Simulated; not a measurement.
AlSb (zinc blende, space group No. 216) at seven volumes, the unnamed program at the PBEsol level (PAW), scaled uniformly. One row is withheld.

```tsv
V (Å³/atom)	P (GPa)	gap on the k-mesh (eV)
26.551	6.24	0.96
27.427	3.82	1.03
28.302	1.75	1.09
29.177	0.00	1.15
30.053	?	?
30.928	-2.76	1.03
31.803	-3.83	0.83
```

**Question.** Fit the shown pressures and predict the withheld one.

**Answer.** P = (3/2)B₀(x^(7/2) − x^(5/2))[1 + (3/4)(B′ − 4)(x − 1)] with x = (V₀/V)^(2/3). Least squares on the six rows gives V₀ = 29.178 Å³/atom, B₀ = 53.8 GPa, B′ = 4.40. At V = 30.053, x = 0.9805 and P = -1.49 GPa. The run itself gave -1.49 GPa.

**Question.** Do the same for the gap.

**Answer.** A parabola in y = ln(V/V₀) gives E_g = 1.13 + (-0.7)y + (-28)y² eV; at y = 0.0295 that is 1.08 eV. The run gave 1.19 eV, so one smooth curve does not hold; the edges may move to other bands or points.

Space group F-43m (zinc blende). The PBEsol relaxation kept the symmetry of its start. Spin–orbit coupling is left out wherever it is not named.

Potentials: the later of the program's two PAW sets.
